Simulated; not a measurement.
Data:

AlCo:
```yaml
crystal:
  lattice:
    - [1.33270, -4.60206, 0.00000]
    - [1.33270, 4.60206, 0.00000]
    - [0.00000, 0.00000, 3.92150]
  atoms:
    - { symbol: Al, position: [0.66075, 0.33925, 0.25000] }
    - { symbol: Co, position: [0.92919, 0.07081, 0.25000] }
    - { symbol: Al, position: [0.33925, 0.66075, 0.75000] }
    - { symbol: Co, position: [0.07081, 0.92919, 0.75000] }
```
The run is spin-polarised; directions of the spins, atom by atom: 0 ↑ 0 ↑.

This is the PBEsol-relaxed structure.

Q: All from DFT-PBEsol with PAW potentials, unless another level is named. Give the density of states at the Fermi level.

A: 0.95 states/eV per atom (mean over ±0.08 eV).

Q: Predict the formation energy from the elements (no fitted shifts).

A: -0.28 eV/atom.

Space group Cmcm. The start of the workflow was typed in or built on a structure type; neither database checked (COD, Materials Project) lists it. Its standing as an ambient phase is unchecked. The PBEsol relaxation kept the symmetry of its start; whether a distortion lowers the energy is not shown. Magnetic state: ferromagnetic, the only order run, not a proven ground state. The references are the lowest solids computed at this level, not always the standard phases.

Potentials: the earlier of the program's two PAW sets. The files were generated under PBE; for other functionals the program regenerates the frozen cores, and for LDA and PBEsol the local potential too.
